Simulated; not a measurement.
**Formation energy of AcS (rocksalt structure)**

Computed with an electronic-structure code (plane waves, PAW, 600 eV cutoff): PBE, scalar-relativistic, no spin polarisation, 10×10×10 k-mesh, Gaussian smearing of 0.05 eV. The datasets are the program's generated set soft_2.

This is a trial structure made by placing the elements on a prototype's sites, so it needn't be the stable form.

It takes space group Fm-3m (No. 225, cubic). Conventional cell: a = 6.091 Å, b = 6.091 Å, c = 6.091 Å, α = 90.00°, β = 90.00°, γ = 90.00°. Ac (site symmetry m-3m) is surrounded by 6 S at 3.05 Å. S (site symmetry m-3m) is surrounded by 6 Ac at 3.05 Å. (Neighbours are counted to 15 % beyond the shortest distance.)

The elements were computed in their standard states with the same datasets, cutoff and functional (metals past bismuth relaxed, though not below 94.5 % of their measured volumes, the rest of the way estimated from pressure and bulk modulus). Absolute energies hang on the potentials; compare differences alone.

Energy of the relaxed cell (2 atoms, smearing extrapolated to zero): -16940.688 eV. Elements, in eV/atom: Ac -16034.583, S -902.060.

Q: What is the formation energy?

A: [-16940.688 − (1 × -16034.583 + 1 × -902.060)] / 2 = -2.02 eV/atom, or -195 kJ per mole of atoms.

The value is for 0 K, without zero-point energy. Uncorrected semilocal values for oxides, chalcogenides and halides often miss by tenths of an eV an atom. A negative value shows stability against the elements alone, not against other compounds or structures.

With 27 valence electrons in the calculation's cell and no magnetic order, the bands, two electrons each, can't all be full or empty: band theory demands a metal. A formal count (Ac³⁺, S²⁻) leaves 1 electron a formula unit beyond the anions' closed shells. It goes into the bands above the anion p states, which fits the metal found.

Spin–orbit coupling, which matters for such heavy elements, is left out. Spin polarisation wasn't tried.

Timing: 8 of the runs behind this (PBE single point; inputs of 2 atoms) took 2.8 to 16 s of wall time each (median 3.1 s), on 2 threads of Arm Neoverse V1. Launch command: `dft run input.yaml --threads 2 --pin off --max-ram 3072MiB --backend cpu --events-out ev --progress --plain --runs-dir out`. The hosts were shared, and the program was a development build.
